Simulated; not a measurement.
## Al started on a Cu site and a Se vacancy, 4.60 Å apart on the ideal sites in chalcopyrite CuGaSe2, 63 atoms, charge 0

Computed with an electronic-structure code, DFT, PBEsol, PAW, plane waves.

The input as it was run:

```yaml
crystal:
  lattice:
    - [11.139734, -0.000110, -0.000022]
    - [-0.000110, 11.139734, -0.000022]
    - [-0.000022, -0.000022, 11.070855]
  atoms:
    - { symbol: Cu, position: [0.999220, 0.001492, 0.999720] }
    - { symbol: Cu, position: [0.997453, 0.500051, 0.000512] }
    - { symbol: Cu, position: [0.500229, 0.000000, 0.003908] }
    - { symbol: Cu, position: [0.501343, 0.500567, 0.000309] }
    - { symbol: Cu, position: [0.999205, 0.250524, 0.252411] }
    - { symbol: Cu, position: [0.999930, 0.750651, 0.250586] }
    - { symbol: Cu, position: [0.496666, 0.749035, 0.250407] }
    - { symbol: Cu, position: [0.251772, 0.999027, 0.750829] }
    - { symbol: Cu, position: [0.253755, 0.501294, 0.748763] }
    - { symbol: Cu, position: [0.750257, 0.999913, 0.749421] }
    - { symbol: Cu, position: [0.748699, 0.502271, 0.746164] }
    - { symbol: Cu, position: [0.250273, 0.251007, 0.499872] }
    - { symbol: Cu, position: [0.248544, 0.751162, 0.498211] }
    - { symbol: Cu, position: [0.750642, 0.250371, 0.495399] }
    - { symbol: Cu, position: [0.750073, 0.749273, 0.498241] }
    - { symbol: Al, position: [0.504127, 0.246995, 0.250688] }
    - { symbol: Ga, position: [0.999547, 0.001776, 0.499643] }
    - { symbol: Ga, position: [0.997605, 0.497612, 0.500663] }
    - { symbol: Ga, position: [0.500047, 0.001057, 0.500850] }
    - { symbol: Ga, position: [0.500200, 0.499536, 0.499830] }
    - { symbol: Ga, position: [0.250964, 0.000684, 0.249938] }
    - { symbol: Ga, position: [0.250034, 0.496044, 0.250919] }
    - { symbol: Ga, position: [0.750135, 0.001770, 0.251622] }
    - { symbol: Ga, position: [0.751402, 0.505107, 0.251394] }
    - { symbol: Ga, position: [0.248445, 0.250953, 0.001320] }
    - { symbol: Ga, position: [0.249537, 0.750421, 0.004047] }
    - { symbol: Ga, position: [0.750718, 0.251657, 0.001309] }
    - { symbol: Ga, position: [0.747055, 0.749216, 0.000133] }
    - { symbol: Ga, position: [0.996914, 0.250600, 0.747894] }
    - { symbol: Ga, position: [0.999373, 0.749802, 0.751872] }
    - { symbol: Ga, position: [0.498565, 0.252536, 0.749836] }
    - { symbol: Ga, position: [0.496986, 0.751353, 0.748226] }
    - { symbol: Se, position: [0.120185, 0.126196, 0.124916] }
    - { symbol: Se, position: [0.118977, 0.623331, 0.126644] }
    - { symbol: Se, position: [0.621794, 0.121966, 0.124551] }
    - { symbol: Se, position: [0.129063, 0.124430, 0.621523] }
    - { symbol: Se, position: [0.128732, 0.625216, 0.623068] }
    - { symbol: Se, position: [0.626620, 0.126421, 0.624012] }
    - { symbol: Se, position: [0.628079, 0.625386, 0.623520] }
    - { symbol: Se, position: [0.380745, 0.379742, 0.124874] }
    - { symbol: Se, position: [0.374617, 0.875665, 0.123127] }
    - { symbol: Se, position: [0.880688, 0.374746, 0.125710] }
    - { symbol: Se, position: [0.877710, 0.872656, 0.129424] }
    - { symbol: Se, position: [0.373850, 0.129846, 0.376450] }
    - { symbol: Se, position: [0.375061, 0.628167, 0.377211] }
    - { symbol: Se, position: [0.873559, 0.128013, 0.375090] }
    - { symbol: Se, position: [0.873447, 0.628886, 0.375053] }
    - { symbol: Se, position: [0.123844, 0.372840, 0.375379] }
    - { symbol: Se, position: [0.124024, 0.870009, 0.373802] }
    - { symbol: Se, position: [0.624327, 0.371138, 0.375655] }
    - { symbol: Se, position: [0.628439, 0.872400, 0.374870] }
    - { symbol: Se, position: [0.372130, 0.118744, 0.869609] }
    - { symbol: Se, position: [0.370962, 0.621998, 0.872288] }
    - { symbol: Se, position: [0.872391, 0.118937, 0.874468] }
    - { symbol: Se, position: [0.874237, 0.620603, 0.872867] }
    - { symbol: Se, position: [0.369798, 0.373807, 0.622374] }
    - { symbol: Se, position: [0.372130, 0.872574, 0.625002] }
    - { symbol: Se, position: [0.871366, 0.376444, 0.625171] }
    - { symbol: Se, position: [0.872311, 0.878107, 0.622101] }
    - { symbol: Se, position: [0.123313, 0.376607, 0.873678] }
    - { symbol: Se, position: [0.122782, 0.879995, 0.873800] }
    - { symbol: Se, position: [0.624684, 0.377123, 0.872455] }
    - { symbol: Se, position: [0.627315, 0.876154, 0.876797] }
  symmetry: { detect: false }
kpoints:
  mp_grid: { grid: [1, 1, 1], shift: [0.25, 0.25, 0.25] }
hamiltonian:
  xc: pbesol
scf:
  occupations: { method: fermi_dirac, width: 0.01 }
relax:
  f_tol: 0.03
  max_steps: 80
  escape_saddle: false
  adjacent_minimum: "off"
output:
  forces: true
  eigenvalues: true
  populations: true
  write_density: true
  write_potential: true
  elf: true
  volumetric_format: npy
```

Started with:

```sh
dft run in.yaml --threads 4 --pin off --max-ram 42750MiB --runs-dir r --events-out ev --progress --plain --backend cuda --devices 0, --max-vram 37GiB
```

The program printed, less machine lines and repeats, with […] for rows cut from tables:

```
Pseudopotentials: kind: paw
Functional definition: PBEsol
  exchange = pbesol_x
  correlation = pbesol_c
Crystal: 63 atoms, lattice volume = 1373.823 Å³
Basis set: ecut = 420 eV, 26937 PW (Γ), exchange–correlation on 150×150×150 points (8 copies of the dense FFT grid, shifted against one another)
Bands: 596, of which v1, the nominal top of the filled ones, is band 496 counted from 1 (495 counted from 0)
Symmetry: 1 space group operations
k-points: 1
Non-local potential: Cu, projectors of the file, l = 0: 3, l = 1: 2, l = 2: 3, l = 3: 1
Non-local potential: Al, projectors of the file, l = 0: 2, l = 1: 2, l = 2: 1
[…]
Initial density: superposition of atomic densities (neutral atoms: chi_scale 0, normalization atom), corrected by the library's trained network
Initial wavefunctions: pseudopotential atomic-orbital guess
Functional: x = pbesol(κ = 0.804, μ = 0.12345679012345678), c = pbesol(β = 0.046)
SCF iter   1: F=—  HF=-327421.765250 eV  |F-HF|=—  |Δ(HF+E_count)|=         —  Δρ=1.01e-2  dr2=1.16e0  ethr=1.77e-3  ⟨swp⟩=6.0  Hψ=2118  notcnv=0
[…]
SCF iter   2: F=—  HF=-327423.191817 eV  |F-HF|=—  |Δ(HF+E_count)|=    1.43e0  Δρ=2.87e-2  dr2=8.67e0  ethr=1.17e-4  ⟨swp⟩=3.0  Hψ=1195  notcnv=0  defer=93
[…]
SCF 1 converged in 14 iterations: F = -327421.552209 eV  dr2 = 1.46e-5
[…]
relax step   1: F+E_penalty+E_count = -327421.55220872 eV  Δ(F+E_penalty+E_count) = +0.000e0 eV  max|allowed force component| = 1.568e0 eV/Å  Δτ_max = 0.0000 Å  (14 SCF iters, dr2 threshold 2.25e-5 eV, accepted)
Initial density: handed on by an earlier stage of this run
Initial wavefunctions: those handed on with the density
[…]
[…]
relax step   2: F+E_penalty+E_count = -327422.51073576 eV  Δ(F+E_penalty+E_count) = -9.585e-1 eV  max|allowed force component| = 1.071e0 eV/Å  Δτ_max = 0.1948 Å  (9 SCF iters, dr2 threshold 1.00e-4 eV, accepted)
[…]
relax step   3: F+E_penalty+E_count = -327423.18245512 eV  Δ(F+E_penalty+E_count) = -6.717e-1 eV  max|allowed force component| = 7.119e-1 eV/Å  Δτ_max = 0.1956 Å  (9 SCF iters, dr2 threshold 7.17e-5 eV, accepted)
[…]
relax step   4: F+E_penalty+E_count = -327423.60312047 eV  Δ(F+E_penalty+E_count) = -4.207e-1 eV  max|allowed force component| = 4.653e-1 eV/Å  Δτ_max = 0.1951 Å  (8 SCF iters, dr2 threshold 1.00e-4 eV, accepted)
[…]
relax step   5: F+E_penalty+E_count = -327423.82554686 eV  Δ(F+E_penalty+E_count) = -2.224e-1 eV  max|allowed force component| = 3.352e-1 eV/Å  Δτ_max = 0.2000 Å  (8 SCF iters, dr2 threshold 9.25e-5 eV, accepted)
[…]
relax step   6: F+E_penalty+E_count = -327423.98604491 eV  Δ(F+E_penalty+E_count) = -1.605e-1 eV  max|allowed force component| = 2.134e-1 eV/Å  Δτ_max = 0.1961 Å  (7 SCF iters, dr2 threshold 4.80e-5 eV, accepted)
[…]
relax step   7: F+E_penalty+E_count = -327424.11729691 eV  Δ(F+E_penalty+E_count) = -1.313e-1 eV  max|allowed force component| = 2.654e-1 eV/Å  Δτ_max = 0.1920 Å  (8 SCF iters, dr2 threshold 1.84e-5 eV, accepted)
[…]
relax step   8: F+E_penalty+E_count = -327424.23921154 eV  Δ(F+E_penalty+E_count) = -1.219e-1 eV  max|allowed force component| = 1.447e-1 eV/Å  Δτ_max = 0.1951 Å  (7 SCF iters, dr2 threshold 2.85e-5 eV, accepted)
[…]
relax step   9: F+E_penalty+E_count = -327424.26987337 eV  Δ(F+E_penalty+E_count) = -3.066e-2 eV  max|allowed force component| = 3.368e-1 eV/Å  Δτ_max = 0.1299 Å  (8 SCF iters, dr2 threshold 6.22e-6 eV, accepted)
[…]
relax step  10: F+E_penalty+E_count = -327424.31756396 eV  Δ(F+E_penalty+E_count) = -4.769e-2 eV  max|allowed force component| = 1.858e-1 eV/Å  Δτ_max = 0.1141 Å  (7 SCF iters, dr2 threshold 3.37e-5 eV, accepted)
[…]
relax step  11: F+E_penalty+E_count = -327424.34726405 eV  Δ(F+E_penalty+E_count) = -2.970e-2 eV  max|allowed force component| = 1.888e-1 eV/Å  Δτ_max = 0.1946 Å  (8 SCF iters, dr2 threshold 1.05e-5 eV, accepted)
[…]
relax step  12: F+E_penalty+E_count = -327424.36921889 eV  Δ(F+E_penalty+E_count) = -2.195e-2 eV  max|allowed force component| = 6.483e-2 eV/Å  Δτ_max = 0.0827 Å  (8 SCF iters, dr2 threshold 1.08e-5 eV, accepted)
[…]
relax step  13: F+E_penalty+E_count = -327424.39671744 eV  Δ(F+E_penalty+E_count) = -2.750e-2 eV  max|allowed force component| = 9.014e-2 eV/Å  Δτ_max = 0.2000 Å  (13 SCF iters, accepted)
[…]
relax step  14: F+E_penalty+E_count = -327424.42719456 eV  Δ(F+E_penalty+E_count) = -3.048e-2 eV  max|allowed force component| = 7.754e-2 eV/Å  Δτ_max = 0.1951 Å  (10 SCF iters, dr2 threshold 9.58e-7 eV, accepted)
[…]
relax step  15: F+E_penalty+E_count = -327424.44145608 eV  Δ(F+E_penalty+E_count) = -1.426e-2 eV  max|allowed force component| = 1.452e-1 eV/Å  Δτ_max = 0.1950 Å  (10 SCF iters, dr2 threshold 4.45e-6 eV, accepted)
[…]
relax step  16: F+E_penalty+E_count = -327424.45903771 eV  Δ(F+E_penalty+E_count) = -1.758e-2 eV  max|allowed force component| = 1.641e-1 eV/Å  Δτ_max = 0.0836 Å  (7 SCF iters, dr2 threshold 1.56e-5 eV, accepted)
[…]
relax step  17: F+E_penalty+E_count = -327424.47794734 eV  Δ(F+E_penalty+E_count) = -1.891e-2 eV  max|allowed force component| = 6.657e-2 eV/Å  Δτ_max = 0.0957 Å  (7 SCF iters, dr2 threshold 2.69e-5 eV, accepted)
[…]
relax step  18: F+E_penalty+E_count = -327424.46747222 eV  Δ(F+E_penalty+E_count) = +1.048e-2 eV  max|allowed force component| = 2.312e-1 eV/Å  Δτ_max = 0.1751 Å  (13 SCF iters, rejected (line search))
[…]
relax step  19: F+E_penalty+E_count = -327424.49103895 eV  Δ(F+E_penalty+E_count) = -1.309e-2 eV  max|allowed force component| = 5.637e-2 eV/Å  Δτ_max = 0.0742 Å  (11 SCF iters, accepted)
[…]
relax step  20: F+E_penalty+E_count = -327424.48502688 eV  Δ(F+E_penalty+E_count) = +6.012e-3 eV  max|allowed force component| = 2.263e-1 eV/Å  Δτ_max = 0.1000 Å  (11 SCF iters, rejected (line search))
[…]
relax step  21: F+E_penalty+E_count = -327424.49483510 eV  Δ(F+E_penalty+E_count) = -3.796e-3 eV  max|allowed force component| = 1.770e-2 eV/Å  Δτ_max = 0.0488 Å  (10 SCF iters, accepted)
[…]
SCF 22 converged in 10 iterations: F = -327424.495773 eV  dr2 = 2.32e-8
  greatest PAW one-centre occupation: 1.000 electrons in one spin orbital (limit 2), on the Cu atom at site 0 (counted from 0), in its partial waves of l = 0
relax step  22: F+E_penalty+E_count = -327424.49577301 eV  Δ(F+E_penalty+E_count) = -9.379e-4 eV  max|allowed force component| = 3.247e-2 eV/Å  Δτ_max = 0.0400 Å  (10 SCF iters, accepted)
[…]
preconditioner: auto → Resta (q_TF=auto, 2.584 Å⁻¹)  ε∞=4.9  [insulator: Δε(μ)=0.496 eV  Ē_g=12.067 eV  σ=0.010 eV  W_gap=1.00  n_scr=388 (ndim 8)  ℏωp=23.7 eV  f_vac=0.101  D(μ)=0.00/eV (n_scr^D=0)  ε∞_Penn≈4.9]
[…]
SCF iter   8: F=—  HF=-327424.496283 eV  |F-HF|=—  |Δ(HF+E_count)|=   5.86e-8  Δρ=4.48e-6  dr2=2.18e-7  ethr=5.09e-11  ⟨swp⟩=2.0  Hψ=987  notcnv=0  defer=95
SCF iter   9: F=-327424.496283 eV  HF=-327424.496283 eV  |F-HF|=7.61e-8  |Δ(HF+E_count)|=   3.13e-8  Δρ=3.00e-6  dr2=9.39e-8  ethr=1.01e-11  ⟨swp⟩=15.0  Hψ=6446  notcnv=0
SCF 23 converged in 9 iterations: F = -327424.496283 eV  dr2 = 9.39e-8
relax step  23: F+E_penalty+E_count = -327424.49628275 eV  Δ(F+E_penalty+E_count) = -5.097e-4 eV  max|allowed force component| = 2.694e-2 eV/Å  Δτ_max = 0.0258 Å  (9 SCF iters, accepted)
SCF converged after 9 iterations
Free energy (F): -327424.496283 eV
Harris-Foulkes:  -327424.496283 eV  (|F-HF|=7.61e-8)
Internal energy: -327424.496283 eV  (E = F + TS)
E sigma→0 (E₀):  -327424.496283 eV
Fermi energy:    9.121040 eV
--- Per-component energies (eV) ---
  E_band       = -20251.307970
  E_kinetic    = 10050.159805
  E_local      = -193953.118155  (includes V_loc(G=0)·N_el)
  E_nonlocal   = -5533.206169
  E_hartree    = 90838.143422
  E_xc         = -5650.385233
  E_vxc        = -5699.865006  (∫ρ·V_xc dr)
  E_paw        = -114065.163461  (= ΣΔE_a)
  E_vpaw       = -6791.621731  (= ΣTr[D̂ρ^β])
  E_aug_tail   = -0.016137  (compensation charges beyond the density's cutoff)
  E_ewald      = -109159.092136
  E_core_change = 48.181781  (= ΣΔE_core)
  E_smearing   = -0.000000  (= −TS)
  E_closure    = -0.000000  (closes the sum)
  Σ components = -327424.496283   (vs F -327424.496283, Δ=0.00e0)
--- Forces (eV/Å), atoms counted from 1 ---
  atom   1  Cu     0.00275327    -0.00259544     0.00006898
  atom   2  Cu    -0.00116891     0.00165724    -0.00331032
  atom   3  Cu     0.00364855     0.00267095    -0.00405533
  atom   4  Cu    -0.02508836    -0.02693777    -0.01727755
  atom   5  Cu     0.00071125    -0.00187263     0.00213352
  atom   6  Cu    -0.00298816    -0.00064142     0.00012771
  atom   7  Cu    -0.00140207     0.01092433     0.00282897
  atom   8  Cu    -0.00099450     0.00159425    -0.00118062
  atom   9  Cu    -0.00196811    -0.00154119    -0.00000485
  atom  10  Cu    -0.00018920     0.00203337     0.00033778
  atom  11  Cu     0.00234287    -0.00132741     0.00002655
  atom  12  Cu     0.00090002     0.00088703     0.00042258
  atom  13  Cu     0.00171765     0.00015076    -0.00144493
  atom  14  Cu    -0.00186004    -0.00071543     0.00098061
  atom  15  Cu     0.00106472     0.00026264    -0.00003837
  atom  16  Al     0.00030008     0.00548096     0.01474884
  atom  17  Ga     0.00090555     0.00058037    -0.00060388
  atom  18  Ga    -0.00061996     0.00366923    -0.00121376
  atom  19  Ga    -0.00199993    -0.00215937     0.00131390
  atom  20  Ga     0.00358748     0.00027739    -0.00537339
  atom  21  Ga     0.00115587    -0.00578486    -0.00315686
  atom  22  Ga     0.00235264     0.00227540     0.00077443
[…]
  atom  43  Se    -0.00304648    -0.00625229     0.01247415
  atom  44  Se     0.00430150     0.00622979    -0.00269566
  atom  45  Se    -0.00020508     0.00728823     0.00186617
  atom  46  Se    -0.00175066    -0.00188211     0.00340589
  atom  47  Se    -0.00266614     0.00360392    -0.00114629
  atom  48  Se     0.00322603     0.00254498     0.00321252
  atom  49  Se     0.00260257    -0.00710020     0.00092967
  atom  50  Se    -0.00820332    -0.00279894    -0.00587086
  atom  51  Se     0.00034568    -0.00637234     0.00322209
  atom  52  Se     0.00491222     0.00455700    -0.00254340
  atom  53  Se     0.00483403     0.00017977    -0.00196078
  atom  54  Se    -0.00619669     0.00615772    -0.00633298
  atom  55  Se    -0.00418758    -0.00661553     0.00780109
  atom  56  Se    -0.00024534     0.00030690    -0.00109427
  atom  57  Se     0.00269542    -0.00697655    -0.00653199
  atom  58  Se    -0.00157826     0.00042558     0.00024866
  atom  59  Se    -0.00055632    -0.00513620    -0.00248227
  atom  60  Se     0.00342668    -0.00180797    -0.00601720
  atom  61  Se    -0.00174379    -0.00680835     0.00245802
  atom  62  Se     0.00674272     0.00209600     0.00147147
  atom  63  Se     0.00223498    -0.00251617     0.00404621
  max |Σ_I F_I| component: 1.96e-5 eV/Å
--- Band table (eV) ---
  k-point 0: bands = ["-103.0937", "-103.0530", "-103.0411", "-103.0055", "-102.9736", "-102.9665", "-102.9532", "-102.9235", "-102.9214", "-102.9022", "-102.8155", "-102.8067", "-102.8065", "-102.7813", "-102.7189", "-60.6614", "-60.6390", "-60.6386", "-60.6298", "-60.6256", "-60.5899", "-60.5886", "-60.5874", "-60.5700", "-60.5517", "-60.5399", "-60.5366", "-60.5352", "-60.5343", "-60.5269", "-6 …
--- Relaxed structure (23 steps of the walk, 21 accepted, 0 SCFs on fresh bases) ---
  F+E_penalty+E_count = -327424.49628275 eV   max|allowed force component| = 2.694e-2 eV/Å
  atoms:
    - { symbol: Cu, position: [0.9915278200315097, -0.007621166985659411, 1.001523899501607] }
    - { symbol: Cu, position: [0.9908737688181962, 0.4989741242458914, 0.003425784132930087] }
    - { symbol: Cu, position: [0.4952898270538962, -0.003198972566625151, 0.0011949018868942483] }
    - { symbol: Cu, position: [0.5608580591743394, 0.5718653077041723, 0.02655165430106164] }
    - { symbol: Cu, position: [0.9933257365011333, 0.25741071384768066, 0.24558955829139353] }
    - { symbol: Cu, position: [0.9909363527683884, 0.7494648097876647, 0.24562304610772498] }
    - { symbol: Cu, position: [0.5415993509881869, 0.7009499431443831, 0.22269872114118378] }
    - { symbol: Cu, position: [0.2512249488970355, 0.9982174112546944, 0.7490659490997262] }
    - { symbol: Cu, position: [0.25469021799659936, 0.5032657825977437, 0.7614645183831888] }
    - { symbol: Cu, position: [0.7542843437790694, 1.004842112159552, 0.7482746156213648] }
    - { symbol: Cu, position: [0.7512727402976382, 0.4997935166054102, 0.7507256632183822] }
    - { symbol: Cu, position: [0.2501679954305049, 0.25351834619143965, 0.5019868917656212] }
    - { symbol: Cu, position: [0.2525587044198299, 0.7456496262343533, 0.4915101649845544] }
    - { symbol: Cu, position: [0.7521328230364112, 0.24465889532779386, 0.4996621615283269] }
    - { symbol: Cu, position: [0.7538923249244605, 0.7493579544056937, 0.49950223505262364] }
    - { symbol: Al, position: [0.49814528353328813, 0.24892272560796408, 0.2523270260567349] }
    - { symbol: Ga, position: [1.0010846582033455, -0.0006954177125311271, 0.497227840081205] }
    - { symbol: Ga, position: [1.000100924463191, 0.5037438166602647, 0.5008160738883045] }
    - { symbol: Ga, position: [0.509905507620146, -0.00927273716739011, 0.5011682275105567] }
    - { symbol: Ga, position: [0.49460449514513116, 0.49944955383930806, 0.5050806589576118] }
    - { symbol: Ga, position: [0.24880076316311647, -0.008823349014842424, 0.24090887249702161] }
    - { symbol: Ga, position: [0.2459979367680879, 0.501470809450018, 0.2532457788087184] }
    - { symbol: Ga, position: [0.7545580853841792, -0.01420098675508718, 0.24958737480892848] }
    - { symbol: Ga, position: [0.7013485324876636, 0.5503483546585877, 0.23580049141080783] }
    - { symbol: Ga, position: [0.24526246870245502, 0.24417317484786996, -0.0017303230575883828] }
    - { symbol: Ga, position: [0.2522894050705036, 0.7486814130238205, -0.0002594492539272481] }
    - { symbol: Ga, position: [0.7572881931696777, 0.2682911948393692, 0.0021578988411921976] }
    - { symbol: Ga, position: [0.7077163733225976, 0.7218108920075798, -0.003957524899814333] }
    - { symbol: Ga, position: [0.9998103549228042, 0.250447780399925, 0.7518241366705861] }
    - { symbol: Ga, position: [1.0024339916935672, 0.7484236368625524, 0.7496306648130812] }
    - { symbol: Ga, position: [0.5043076502645985, 0.2581643880064438, 0.7592327817382774] }
    - { symbol: Ga, position: [0.4993015265507669, 0.7534912599402948, 0.7503249220623969] }
    - { symbol: Se, position: [0.11431327201211772, 0.12157780457964919, 0.12389632954702681] }
    - { symbol: Se, position: [0.11927174744563765, 0.623102807239641, 0.12272442360410948] }
    - { symbol: Se, position: [0.6234535584596715, 0.12354326955914452, 0.12267403475132978] }
    - { symbol: Se, position: [0.12855202197360663, 0.12435871760075777, 0.6244924047516813] }
    - { symbol: Se, position: [0.13605705724718944, 0.6235562965943823, 0.6262655550003265] }
    - { symbol: Se, position: [0.6269337066676275, 0.12725094079539087, 0.6269177310572204] }
    - { symbol: Se, position: [0.6282521971669633, 0.6249151010591721, 0.6245306363288788] }
    - { symbol: Se, position: [0.3792969880479284, 0.3780215427874784, 0.12146299805901063] }
    - { symbol: Se, position: [0.388445011967127, 0.8622149444902467, 0.12909775185966227] }
    - { symbol: Se, position: [0.8627675767330647, 0.3948806997821172, 0.13936478589589132] }
    - { symbol: Se, position: [0.8603380003531885, 0.8579192836393158, 0.11137947213397828] }
    - { symbol: Se, position: [0.37084931873537125, 0.1221997306452574, 0.37735174144385336] }
    - { symbol: Se, position: [0.3831765551062201, 0.6276055100276007, 0.36510799252582554] }
    - { symbol: Se, position: [0.8735936526165377, 0.1250871591105396, 0.36935158547992114] }
    - { symbol: Se, position: [0.8725366245510114, 0.623086571245518, 0.37381513158045276] }
    - { symbol: Se, position: [0.12307772001214912, 0.36915957544020106, 0.37427117263860993] }
    - { symbol: Se, position: [0.12225229093021524, 0.8669622589143762, 0.3688452752675531] }
    - { symbol: Se, position: [0.6245732432970206, 0.37143772207600917, 0.3783729139720349] }
    - { symbol: Se, position: [0.6220524339870913, 0.8562059089387045, 0.36535664490885533] }
    - { symbol: Se, position: [0.3735421457557213, 0.12046214306180597, 0.8742427522997116] }
    - { symbol: Se, position: [0.38617731611028194, 0.6202102509321612, 0.885139131563639] }
    - { symbol: Se, position: [0.8716098236258564, 0.12491382506823193, 0.8796288834963853] }
    - { symbol: Se, position: [0.8752618505534608, 0.6234564920988702, 0.8722425725951355] }
    - { symbol: Se, position: [0.36790932146438415, 0.3750965366690763, 0.6305478191504599] }
    - { symbol: Se, position: [0.36814471323852904, 0.8723487244329015, 0.6198383508468551] }
    - { symbol: Se, position: [0.8704346143080695, 0.3728945105384022, 0.6237931715217898] }
    - { symbol: Se, position: [0.8725448509776049, 0.8757986573957526, 0.6241119218019293] }
    - { symbol: Se, position: [0.12260616175581356, 0.3808558972200034, 0.8799902688426273] }
    - { symbol: Se, position: [0.12576233107271825, 0.8786027477937544, 0.8766274728159386] }
    - { symbol: Se, position: [0.6222647974613027, 0.39628151076061724, 0.8883755539165031] }
    - { symbol: Se, position: [0.6232529317842028, 0.8863219460545866, 0.8684243043921279] }
--- Löwdin populations: 63 sites ---
  site symbol       q [e]
     0     Cu     18.4352
     1     Cu     18.4198
[…]
    61     Se     16.2430
    62     Se     16.2741
  spilling = 0.003560 (of n_electrons = 992.000000)
```

Absolute energies hang on the potentials; compare differences alone.

One k point and one spin start were run, so the state needn't be the lowest, and an added charge can sit in a band of the host.

Time: 55 s of wall time on one NVIDIA H100 with 4 processor threads, on a host shared with other runs; peak host memory 1.7 GiB.
